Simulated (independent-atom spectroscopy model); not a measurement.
# Microprobe k-ratios of TlIn₂GaTe₄

Material: TlIn₂GaTe₄, density 6.391 g/cm³ (from a DFT-relaxed cell). Simulated microprobe data: single-scattering Monte Carlo (8000 tracks, Dirac elastic cross sections, Joy-Luo stopping), k-ratios against notional pure-element standards, absorption on the way out, no fluorescence or Coster-Kronig feeding. H to Be give no line.

Beam 10 keV at normal incidence, take-off angle 40°.

```
 line  mass share (%)  k-ratio  k / mass fraction  escaping fraction  mean depth (nm)
Tl Mα            20.2    0.175               0.87               0.85              140
In Lα            22.6    0.227               1.00               0.91              120
Ga Lα             6.9   0.0449               0.65               0.47              150
Te Lα            50.3    0.477               0.95               0.92              120
```

Run: 0.44 s of CPU time on 1 thread of Intel(R) Xeon(R) Processor @ 2.60GHz (shared host), peak memory 0.87 GiB. The time includes the standards where they had not yet been cached.
